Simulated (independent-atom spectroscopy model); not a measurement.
Calculated for a thin film: kinematic factor at the mean atomic weight, Rutherford cross section in the laboratory frame with L'Ecuyer screening, area = atoms × cross section. Energy loss, isotope splitting and nuclear resonances are left out, resolution is ideal, and atoms about as light as the ion give no peak. Conditions: 3 MeV ⁷Li ions, scattering angle 160°.

Task: Which composition gives this spectrum?

```tsv
energy (keV)	relative intensity
2132	74.6
2444	46.3
2626	100.0
```

In this model the signal per atom, relative to the largest, is 0.187 for the peak at 2132, 0.463 for the peak at 2444, 1.00 for the peak at 2626.

A. Cs₃Tl₂Br₉
B. CsTlBr₄
C. CsTlBr₃
D. Cs₃TlBr₆

Result: B. Assignments: 2132 Br, 2444 Cs, 2626 Tl. Intensity over signal per atom gives Br 74.6/0.187 ≈ 400, Cs 46.3/0.463 ≈ 100, Tl 100.0/1.00 ≈ 100, in the ratio 4 : 1 : 1.
